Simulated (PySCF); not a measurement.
## Data sheet of HOSi+ (SMILES [OH+]=[Si])

```tsv
quantity	value	level	conditions
highest occupied level	-19.39 eV	HF/def2-TZVPD, PySCF	[1]
highest occupied level	-17.86 eV	M06-2X/def2-TZVPD, PySCF	[2]
highest occupied level	-15.55 eV	PBE/def2-TZVPD, PySCF	[2]
highest occupied level	-15.76 eV	r2SCAN/def2-TZVPD, PySCF	[1]
highest occupied level	-19.13 eV	ωB97X/def2-TZVPD, PySCF	[2]
mean static polarisability	22.3 bohr³	HF/def2-TZVPD, PySCF	[1]
mean static polarisability	22.4 bohr³	M06-2X/def2-TZVPD, PySCF	[2]
mean static polarisability	23.4 bohr³	PBE/def2-TZVPD, PySCF	[2]
mean static polarisability	23.2 bohr³	r2SCAN/def2-TZVPD, PySCF	[1]
mean static polarisability	22.9 bohr³	ωB97X/def2-TZVPD, PySCF	[2]
orbital gap	14.10 eV	HF/def2-TZVPD, PySCF	[1]
orbital gap	10.17 eV	M06-2X/def2-TZVPD, PySCF	[2]
orbital gap	5.95 eV	PBE/def2-TZVPD, PySCF	[2]
orbital gap	6.33 eV	r2SCAN/def2-TZVPD, PySCF	[1]
orbital gap	12.75 eV	ωB97X/def2-TZVPD, PySCF	[2]
```

[1] gas phase, geometry B3LYP-D3(BJ)/def2-TZVPD. [2] gas phase, geometry r2SCAN-D4/def2-TZVPD.

Read each number with its level of theory.
